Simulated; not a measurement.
**Property card for CaTiHO₂**

CaTiHO₂:
```
CELL_PARAMETERS angstrom
      3.89777     0.00000     0.00000
      0.00000     3.89777     0.00000
      0.00000     0.00000     3.53164
ATOMIC_POSITIONS crystal
  Ca 0.50000 0.50000 0.50000
  Ti 0.00000 0.00000 0.00000
  O  0.50000 0.00000 0.00000
  O  0.00000 0.50000 0.00000
  H  0.00000 0.00000 0.50000
```

Space group P4/mmm (No. 123); conventional cell a = b = 3.8978 Å, c = 3.5316 Å, α = β = γ = 90.00°.

Method: PBEsol (plane waves, PAW). Structure relaxed to zero pressure with the same functional. Other levels are named where they apply.

**Cell and energy**

```yaml
volume_per_atom: 10.73 Å³
density: 3.74 g/cm³
Formation energy from the elements (no fitted shifts): -2.27 eV/atom
```

**Electronic structure**

```yaml
electronic_character: metallic (no gap)
Density of states at the Fermi level: 0.33 states/eV per atom (mean over ±0.08 eV)
```

**Magnetism**

```yaml
magnetic_order: non-magnetic (starting moments vanished)
```

**Mechanics**

```yaml
Bulk modulus (Birch–Murnaghan fit): 138 GPa
Pressure derivative B′: 4.2
```

**Phonons**

```yaml
highest_zone_centre_frequency: 1941 cm⁻¹
zone_centre_stability: no imaginary mode at Γ
```

The start of the workflow was typed in or built on a structure type; neither database checked (COD, Materials Project) lists it. Its standing as an ambient phase is unchecked. The PBEsol relaxation kept the symmetry of its start. The workflow began spin-polarised and lost its moments. The cell computed holds one magnetic atom, so no antiferromagnetic order was within reach. The compound may be a true metal, but semilocal functionals without U, or a wrong spin order, can also close a gap. As this level gives no gap, phonon frequencies hold no LO–TO term and depend on the k-mesh and smearing (Fermi–Dirac, 0.1 eV here). The references are the lowest solids computed at this level, not always the standard phases (solids in place of the gases).

Potentials: the earlier of the program's two PAW sets. The files were generated under PBE; for other functionals the program regenerates the frozen cores, and for LDA and PBEsol the local potential too.
